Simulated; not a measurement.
Input:

KNbO$_{3}$ (cubic perovskite)

```
KNbO3
1.0
    3.99630     0.00000     0.00000
    0.00000     3.99630     0.00000
    0.00000     0.00000     3.99630
K Nb O
1 1 3
Direct
  0.00000   0.00000   0.00000
  0.50000   0.50000   0.50000
  0.00000   0.50000   0.50000
  0.50000   0.50000   0.00000
  0.50000   0.00000   0.50000
```

The volume is varied about the relaxed value V₀ at fixed cell shape. Symmetry pins the atoms to their sites.

All values below come from r2SCAN (plane waves to 500 eV, PAW, scalar-relativistic). k mesh 8×8×8 (Γ-centred), Fermi-Dirac smearing 0.05 eV. Energies are smeared free energies. Compression counts positive. KNbO3 is run without spin polarisation. KNbO3 was relaxed with its symmetry unable to fall. The PAW data are the program's earlier set. This is a high-temperature form of KNbO3. ΔE is measured from the relaxed starting cell.

The scan covers V/V₀ from 0.940 to 1.060 in 13 points.

Task: What is the fitted pressure derivative B₀′?

Result: 4.5.

Task: What bulk modulus B₀ follows from a third-order Birch-Murnaghan fit?

Result: 195 GPa.

(Under strain, the slope of the energy per volume gives the stress and its curvature an elastic modulus.)
